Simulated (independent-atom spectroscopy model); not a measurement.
# Electron backscattering and penetration of Pr₂SiRh₃

Material: Pr₂SiRh₃, density 9.335 g/cm³ (from a DFT-relaxed cell). Monte Carlo simulation with 6000 electron tracks, free-atom Dirac elastic cross sections and the Joy-Luo stopping power; no straggling, secondaries or channelling.

Beam tilt 70° from the normal.

| beam (keV) | backscatter coefficient | mean exit energy / beam energy | depth holding 99 % of tracks (nm) | median deposition depth (nm) | radius holding 90 % of exits (nm) |
| --- | --- | --- | --- | --- | --- |
| 10 | 0.64 | 0.83 | 290 | 74 | 170 |
| 15 | 0.63 | 0.84 | 550 | 140 | 310 |
| 50 | 0.66 | 0.86 | 3900 | 1000 | 2100 |

Run: 2.0 s of CPU time on 1 thread of Intel(R) Xeon(R) Processor @ 2.60GHz (shared host), peak memory 0.87 GiB.
